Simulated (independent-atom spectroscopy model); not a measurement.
## X-ray reflectivity of Cr / La₂O₃ / La / Ni / InP

Simulated: specular X-ray reflectivity by Parratt recursion with Névot-Croce roughness and Henke factors; no beam divergence or background; θ is the grazing angle of incidence, not 2θ. Photon energy 8047.8 eV; layers from the top.

| layer | density (g/cm³) | thickness (nm) | roughness of its top (nm) |
| --- | --- | --- | --- |
| Cr | 6.5 | 28.1 | 0.55 |
| La₂O₃ | 6.2 | 1.89 | 0.63 |
| La | 5.4 | 39.9 | 0.31 |
| Ni | 8.12 | 18.8 | 0.48 |
| InP | 4.81 | substrate | 0.69 |

```csv
θ (°),log₁₀ R
0.06,-0.02
0.07,-0.02
0.08,-0.02
0.09,-0.02
0.1,-0.03
0.11,-0.03
0.12,-0.03
0.13,-0.04
0.14,-0.04
0.15,-0.04
0.16,-0.05
0.17,-0.05
0.18,-0.05
0.19,-0.06
0.2,-0.06
0.21,-0.07
0.22,-0.07
0.23,-0.08
0.24,-0.08
0.25,-0.09
0.26,-0.10
0.27,-0.10
0.28,-0.11
0.29,-0.13
0.3,-0.14
0.31,-0.16
0.32,-0.18
0.33,-0.21
0.34,-0.26
0.35,-0.33
0.36,-0.44
0.37,-0.59
0.38,-0.73
0.39,-0.90
0.4,-0.89
0.41,-0.87
0.42,-1.00
0.43,-1.10
0.44,-1.18
0.45,-1.34
0.46,-1.44
0.47,-1.54
0.48,-1.62
0.49,-1.47
0.5,-1.38
0.51,-1.50
0.52,-1.70
0.53,-1.67
0.54,-1.60
0.55,-1.73
0.56,-2.05
0.57,-2.17
0.58,-2.02
0.59,-1.99
0.6,-2.03
0.61,-2.00
0.62,-2.00
0.63,-2.08
0.64,-2.11
0.65,-2.04
```

The reflectivity stays below one half from 0.35° on. Away from its ends the grid shows 6 minima deeper than 0.02 in log₁₀ R, and log₁₀ R is -2.0 at 0.65°.
